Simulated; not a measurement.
**Run, SrCd$_{2}$Ge$_{2}$**

Input file of the program:

```yaml
crystal:
  lattice:
    - [2.208315, 3.82491, 0.0]
    - [-2.208315, 3.82491, 0.0]
    - [0.0, 0.0, 7.336351]
  atoms:
    - { symbol: Sr, position: [0.0, 0.0, 0.0] }
    - { symbol: Cd, position: [0.3333, 0.3334, 0.6308] }
    - { symbol: Cd, position: [0.6667, 0.6666, 0.3692] }
    - { symbol: Ge, position: [0.3333, 0.3334, 0.2508] }
    - { symbol: Ge, position: [0.6667, 0.6666, 0.7492] }
  symmetry: { tolerance: 0.0003 }
kpoints:
  mp_grid: { grid: [7, 7, 4], shift: [0, 0, 0] }
  band_path:
    path:
      - [0.0, 0.0, 0.0]
      - [0.49999991, 0.50000003, 0.0]
      - [0.33333327, 0.66666679, 0.0]
      - [0.0, 0.0, 0.0]
      - [0.0, 0.0, 0.5]
      - [0.49999991, 0.50000003, 0.5]
      - [0.33333327, 0.66666679, 0.5]
      - [0.0, 0.0, 0.5]
      - [0.49999991, 0.50000003, 0.5]
      - [0.49999991, 0.50000003, 0.0]
      - [0.33333327, 0.66666679, 0.5]
    npoints: 6
magnetization:
  spin_polarized: false
scf:
  occupations: { method: cold, width: 0.1487 }
  lower_state_search: "off"
  max_iter: 200
hamiltonian:
  pseudopotentials: { kind: paw }
  xc: pbe
basis:
  ecutwfc: 420
  fft_grid_basis: typed
output:
  forces: true
  stress: true
  eigenvalues: true
  bader: true
  populations: true
  elf: true
  write_potential: true
  volumetric_format: npy
  dos:
    e_range: [-12, 8]
    de: 0.05
    projected: { site_lists: { Cd: [Cd], Ge: [Ge], Sr: [Sr] } }
checkpoint:
  read: saved_state
```

The saved state is an earlier solution for the same cell, perhaps on another mesh. 

Output (shortened):

```
Free energy (F): -28643.8628 eV
Harris-Foulkes:  -28643.8628 eV  (|F-HF|=3.90e-9)
Internal energy: -28643.8553 eV  (E = F + TS)
E sigma→0 (E₀):  -28643.8603 eV
Entropy (-TS):   -0.0075 eV (-1.509 meV/atom)
Fermi energy:    9.9676 eV
--- Forces (eV/Å), atoms counted from 1 ---
  atom   1  Sr     0.0000     0.0000     0.0000
  atom   2  Cd     0.0000     0.0000    -0.0364
  atom   3  Cd     0.0000     0.0000     0.0364
  atom   4  Ge     0.0000     0.0000     0.0573
  atom   5  Ge     0.0000     0.0000    -0.0573
--- Stress (GPa, compression-positive) ---
        3.9618       0.0000       0.0000
        0.0000       3.9618       0.0000
        0.0000       0.0000       3.5565
  P = ⅓ Tr σ = 3.8267 GPa (38.267 kbar)
--- Löwdin populations: 5 sites ---
  site symbol       q [e]
     0     Sr      8.4072
     1     Cd     18.8194
     2     Cd     18.8194
     3     Ge     15.6011
     4     Ge     15.6011
  spilling = 0.0096 (of n_electrons = 78.0000)
--- Bader charges: 5 sites ---
  site symbol  charge [e]  shift [e]
     0     Sr      1.2789     0.0000
     1     Cd      0.0750     0.0001
     2     Cd      0.0750     0.0001
     3     Ge     -0.7145     0.0001
     4     Ge     -0.7145     0.0001
```

Origin: a known structure type with other elements, at an estimated volume, so it need not be a known compound.

Cost: the run behind this (5 atoms in its input) took 59 s of wall time on one thread (processor not recorded). The program was a development build.
